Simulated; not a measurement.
Polymorphs of VBiO₄, each relaxed with PBEsol in a plane-wave PAW code:

A: I4_1/a
a = b = 5.1070 Å, c = 11.5782 Å, α = β = γ = 90.00°

```csv
atom,site,symmetry,x,y,z
Bi,4a,-4..,0.0000,0.0000,0.0000
V,4b,-4..,0.0000,0.0000,0.5000
O,16f,1,0.2505,0.1397,0.1708
```

B: C2
a = 7.6178 Å, b = 5.4427 Å, c = 5.2456 Å, α = 90.00°, β = 124.02°, γ = 90.00°

```
atom  site  symmetry       x       y       z
----  ----  --------  ------  ------  ------
V       2a         2  0.0000  0.3608  0.0000
Bi      2b         2  0.5000  0.4246  0.5000
O       4c         1  0.1294  0.1914  0.3394
O       4c         1  0.1936  0.5410  0.0363
```

### Question
Put the candidates in order of energy per atom at 0 K, lowest first, for PBEsol.

### Answer
A (+0 meV/atom), B (+62 meV/atom)

### Question
Give each one's gap.

### Answer
A 2.09 eV; B 2.81 eV.

Not the usual ambient phase: A and B. A is the tetragonal scheelite form, seen at high temperature; the ambient mineral, clinobisvanite, is a monoclinic distortion of it. Began spin-polarised and lost the moments: A. All cells were relaxed under the symmetry of their starts (and spin orders); stability against distortions was not tested throughout. Rows with no word on spin ran without spin polarisation. Scalar-relativistic: spin–orbit coupling is off unless named, which matters more the heavier the elements.

Energies hold the estimated change up to a 700 eV cutoff; steps of a few meV lie near the error of the meshes.

Potentials: the later of the program's two PAW sets.
